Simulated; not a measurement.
# What DFT gives for Bi2PdC2F2

```xyz
7
Lattice="0.0000 4.0404 0.0000 4.0404 0.0000 0.0000 2.0202 2.0202 -6.8543" Properties=species:S:1:pos:R:3 pbc="T T T"
F     2.0202    4.0404   -3.4272
F     4.0404    2.0202   -3.4272
Bi    2.0202    2.0202   -1.8479
Bi    4.0404    4.0404   -5.0064
C     0.0000    2.0202    0.0000
C     2.0202    0.0000    0.0000
Pd    0.0000    0.0000    0.0000
```

The numbers come from plane-wave PAW DFT: PBE, with U_eff = 2.2 eV on Pd d, V = 1.15 eV between Pd d and F p within 4.774 Å (all-electron-ortho-atomic projectors), collinear spin, 420 eV, 5×5×5 Γ-centred k points, fermi-dirac occupations (width 0.0158 eV). Nothing was relaxed.

No atom carries over 0.3 μB, and the net moment is 0.69 μB a cell; the state need not be the lowest.

**Stress.** The pressure is 1.4 GPa (compression positive), so with the atoms held at these fractions the cell would first expand; the forces are large, so a full relaxation may end otherwise. The principal stresses -5.1, 4.7, 4.7 GPa differ, so its shape would change too.
**At the Fermi level.** It is a metal, with about 3.8 states/eV a cell as the mean within 0.25 eV of the Fermi level, mostly C p (52 %), Bi p (22 %) and Pd d (17 %).
**Contacts.** C–Pd at 2.02 Å: least valence density 0.83 e/Å³ and ELF 0.42 there. F–Bi at 2.56 Å: least valence density 0.25 e/Å³ and ELF 0.13 there. Bi–C at 2.74 Å: least valence density 0.25 e/Å³ and ELF 0.28 there. These are pseudo-fields; inside the PAW spheres they differ from the all-electron ones.
**Forces.** The largest is on Bi3 (and as large on other atoms): 1.74 eV/Å, components (0.00, 0.00, 1.74). It makes 128° with the line to a nearest neighbour, F1 at 2.56 Å.

Origin: a known structure type with other elements, at an estimated volume, so it need not be a known compound. Caveats: the k mesh is coarse if the cell is a metal; atoms or cell far from equilibrium.

The run behind this (7 atoms in its input) needed 2.2 min of wall time on one thread (processor not recorded). The program was a development build.
